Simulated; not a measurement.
## SbRh, a known structure type with other elements, at an estimated volume

```yaml
crystal:
  lattice:
    - [0.00000, 2.88161, 2.88161]
    - [2.88161, 0.00000, 2.88161]
    - [2.88161, 2.88161, 0.00000]
  atoms:
    - { symbol: Rh, position: [0.00000, 0.00000, 0.00000] }
    - { symbol: Sb, position: [0.50000, 0.50000, 0.50000] }
```

Method: r2SCAN, no spin polarisation; PAW, plane waves to 500 eV, 8×8×8 Γ-centred mesh, cold occupations (width 0.0131 eV), atoms fixed.

Problem. Are the atoms at rest?

Solution. The forces vanish by the symmetry of the sites.

Problem. Is there a gap?

Solution. It is a metal, with about 1.7 states/eV a cell as the mean within 0.25 eV of the Fermi level, mostly Rh d (54 %) and Sb p (30 %).

Problem. Which element gives electrons and which takes them?

Solution. Bader charges in e: Sb +0.29, Rh -0.29. In the mean Sb gives up most and Rh takes most.

Problem. What is the formation energy?

Solution. 0.16 eV an atom against the elements' usual phases (free molecules for gases, crystals otherwise, with no correction for O₂ or N₂), so at this geometry it isn't bound against them. Relaxing would lower it.

Origin: a known structure type with other elements, at an estimated volume, so it need not be a known compound. Caveats: atoms or cell far from equilibrium.

The run behind this (2 atoms in its input) took 15 s (wall time) on one thread (processor not recorded). The program was a development build.
